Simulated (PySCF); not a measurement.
What different calculations give for C4H5NO (SMILES C1=COCN=C1)

**Molecular properties.** Dipole moment: 1.52 D (CAM-B3LYP/def2-TZVP, PySCF) [1]. Dipole moment: 1.43 D (PBE/def2-TZVP, PySCF) [1]. Highest occupied level: -7.64 eV (CAM-B3LYP/def2-TZVP, PySCF) [1]. Highest occupied level: -5.24 eV (PBE/def2-TZVP, PySCF) [1]. Mean static polarisability: 54.4 bohr³ (CAM-B3LYP/def2-TZVP, PySCF) [1]. Mean static polarisability: 56.3 bohr³ (PBE/def2-TZVP, PySCF) [1]. Orbital gap: 7.57 eV (CAM-B3LYP/def2-TZVP, PySCF) [1]. Orbital gap: 3.07 eV (PBE/def2-TZVP, PySCF) [1].

[1] gas phase, geometry B3LYP-D3(BJ)/def2-SVP with the ring held planar, which is a stationary structure but not a minimum.

Each value carries the errors of the level beside it; levels differ from row to row.
